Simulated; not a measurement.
A starting guess for W:

```xyz
6
Lattice="0.0000 3.6493 3.6493 3.6493 0.0000 3.6493 3.6493 3.6493 0.0000" Properties=species:S:1:pos:R:3 pbc="T T T"
W      5.4740     5.4740     5.4740
W      3.6493     3.6493     3.6493
W      2.7370     0.9123     2.7370
W      0.9123     0.9123     0.9123
W      0.9123     2.7370     2.7370
W      2.7370     2.7370     0.9123
```

**Question.** What pressure does the unnamed program at the r²SCAN level (PAW) find here?

**Answer.** 6.1 GPa.

**Question.** Cell and atoms are relaxed under the start's symmetry. What changes?

**Answer.** The volume grows by 2.1 % and the energy changes by -6 meV/atom; space group Fd-3m. Structure at the end of this first relaxation, on a coarse k-mesh:
```xyz
6
Lattice="0.0000 3.6741 3.6741 3.6741 0.0000 3.6741 3.6741 3.6741 0.0000" Properties=species:S:1:pos:R:3 pbc="T T T"
W      5.5112     5.5112     5.5112
W      3.6741     3.6741     3.6741
W      2.7556     0.9185     2.7556
W      0.9185     0.9185     0.9185
W      0.9185     2.7556     2.7556
W      2.7556     2.7556     0.9185
```

The start of the workflow was typed in or built on a structure type; neither database checked (COD, Materials Project) lists it. It is not the phase usual at ambient conditions (space group No. 229). The r²SCAN relaxation kept the symmetry of its start; its stability against distortions is not shown here. No spin polarisation was allowed. Scalar-relativistic: spin–orbit coupling is off unless named, which matters more the heavier the elements.

Potentials: the later of the program's two PAW sets.
